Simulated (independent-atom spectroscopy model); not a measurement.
# Photoelectron survey of CsAsH₂O₄

Material: CsAsH₂O₄, density 3.615 g/cm³ (from a cell in the Crystallography Open Database). Simulated survey. Each area is atoms × Dirac-Hartree-Slater cross section × dipole angular factor (unpolarised light) × TPP-2M mean free path, with flat transmission and tabulated elemental binding energies, so there are no chemical shifts. The TPP-2M gap parameter is set to 0, which shortens the paths if the solid is an insulator. At this photon energy non-dipole terms are ignored and TPP-2M is extrapolated. Listed are full shells bound by more than 14 eV, with kinetic energy above 150 eV and area above 1 % of the strongest (a doublet is listed only if both partners pass the cuts on binding and kinetic energy, and then whole if its stronger partner passes 1 %); Auger lines and the 2s levels of N, O and F are left out, and shallow levels are bands in real solids.

Input settings:

```yaml
task: "xps"
elements: ["Cs", "As", "H", "O"]
counts: [1, 1, 2, 4]
density: 3.615   # g/cm^3
photon_energy: 9251.7   # eV
source_analyser_angle: 54.7   # deg
valence_electrons: 32
tpp_gap_parameter: 0.0   # eV
```

Conditions: photon energy 9251.7 eV, 54.7° between source and analyser.

Peaks as binding energy (eV) (assignment, relative intensity): 77.5 (Cs 4d5/2, 1.6), 79.8 (Cs 4d3/2, 1.2), 141.2 (As 3p3/2, 2.5), 146.2 (As 3p1/2, 1.4), 161.3 (Cs 4p3/2, 6.1), 172.4 (Cs 4p1/2, 3.6), 204.7 (As 3s, 4.3), 232.3 (Cs 4s, 4.9), 532.0 (O 1s, 7.3), 726.6 (Cs 3d5/2, 8.3), 740.5 (Cs 3d3/2, 6.1), 1003.0 (Cs 3p3/2, 27.8), 1071.0 (Cs 3p1/2, 16.2), 1211.0 (Cs 3s, 19.5), 1323.6 (As 2p3/2, 15.9), 1359.1 (As 2p1/2, 8.8), 1527.0 (As 2s, 24.2), 5012.0 (Cs 2p3/2, 100.0), 5359.0 (Cs 2p1/2, 55.2), 5714.0 (Cs 2s, 45.5).

Question: How do the shares of the listed intensity compare with the atomic fractions?

Answer: Cs: 82.1 % of the intensity, 12.5 % of the atoms; As: 15.8 % of the intensity, 12.5 % of the atoms; O: 2.0 % of the intensity, 50.0 % of the atoms. Subshell cross sections and mean free paths differ from peak to peak. No peak is listed for H (not excited, outside the range or under the cut).
